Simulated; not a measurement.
**Formation energy of RaAg (CsCl-type structure)**

Computed with an electronic-structure code (plane waves, PAW, 600 eV cutoff): PBEsol, scalar-relativistic, no spin polarisation, 8×8×8 k-mesh, Gaussian smearing of 0.05 eV. The datasets are the program's generated set soft_2.

The start was a prototype's sites filled with these elements, not a measured cell.

Symmetry: Pm-3m, No. 221, cubic system. Conventional cell: a = 4.123 Å, b = 4.123 Å, c = 4.123 Å, α = 90.00°, β = 90.00°, γ = 90.00°. Around Ra (site symmetry m-3m) lie 8 Ag at 3.57 Å. Ag (site symmetry m-3m) has 8 Ra at 3.57 Å as nearest neighbours. (Shells end 15 % past the nearest neighbour.)

The elements were computed in their standard states with the same datasets, cutoff and functional (metals past bismuth relaxed, though not below 94.5 % of their measured volumes, the rest of the way estimated from pressure and bulk modulus). Total energies depend on the potentials used, so only differences within one code and one set of settings carry meaning.

Energy of the relaxed cell (2 atoms, smearing extrapolated to zero): -22707.849 eV. Elements, in eV/atom: Ra -15185.392, Ag -7522.251.

Problem. What is the formation energy?

Solution. [-22707.849 − (1 × -15185.392 + 1 × -7522.251)] / 2 = -0.10 eV/atom, or -10 kJ per mole of atoms.

The value is for 0 K, without zero-point energy. A negative value shows stability against the elements alone, not against other compounds or structures.

With 39 valence electrons in the calculation's cell and no magnetic order, the bands, two electrons each, can't all be full or empty: band theory demands a metal.

For elements this heavy, spin–orbit coupling would shift levels and gaps; it isn't included here.

Time and hardware: 5 of the runs behind this (PBEsol single point; inputs of 2 atoms) took 1.5 to 4 s of wall time each (median 1.7 s), on 4 threads (processor not recorded). The program was a development build.
